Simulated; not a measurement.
Each is relaxed and computed with r²SCAN in a plane-wave PAW code. Which is the only metal?
A. Cs2As3, Fmmm (Cs on 8f, Cs on 8h, As on 16n, As on 8i)
B. BP, zinc blende
C. K3BAs2, C2/c (K on 8f, K on 4e, B on 4e, As on 8f)
D. BAs, P-6m2 (B on 1a, As on 1f)

D, BAs, P-6m2 (B on 1a, As on 1f). BAs: metal; K3BAs2: gap 1.84 eV (indirect); BP: gap 1.41 eV (indirect); Cs2As3: gap 0.71 eV. Constructed cells (a structure type filled with these elements, in neither database checked): BAs, P-6m2 (B on 1a, As on 1f). Not the usual ambient phase: BAs, P-6m2 (B on 1a, As on 1f). Standing as an ambient phase not checked: K3BAs2, C2/c (K on 8f, K on 4e, B on 4e, As on 8f); Cs2As3, Fmmm (Cs on 8f, Cs on 8h, As on 16n, As on 8i). All cells were relaxed under the symmetry of their starts (and spin orders); stability against distortions was not tested throughout. Spin–orbit coupling is left out wherever it is not named.

Potentials: the later of the program's two PAW sets.
